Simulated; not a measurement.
Monolayer Pt (flat honeycomb-type, P6/mmm in the vacuum cell, 2 atoms) under equal strain ε along x and y, atoms relaxed, the unnamed program at the PBE level (PAW). Strained cells keep size and symmetry, so buckling is not allowed; words on stability below refer to the unstrained layer.

| ε (%) | tension xx (N/m) |
|---|---|
| -4 | ? |
| -2 | -2.83 |
| 0 | 0.00 |
| 2 | 2.17 |
| 4 | 3.82 |

Q: Fit the shown tensions and predict the withheld one.

A: A parabola gives σ = -0.02 + 125.4ε + (-737)ε² N/m, whose slope estimates C11 + C12. At ε = -0.04 that is -6.22 N/m. The run itself gave -6.84 N/m.

The layer was typed in or built on a layer type; whether it exists free-standing was not checked. It is flat by the symmetry kept. The PBE relaxation kept the symmetry of its start; its stability against distortions is not shown here. The final state is ferromagnetic, the lowest of the four collinear orders tried on the unstrained layer, not a proven ground state. Its moment falls from 0.53 μB per atom without strain to 0.13 μB at -4 %. Spin–orbit coupling is left out wherever it is not named.

Potentials: the later of the program's two PAW sets.
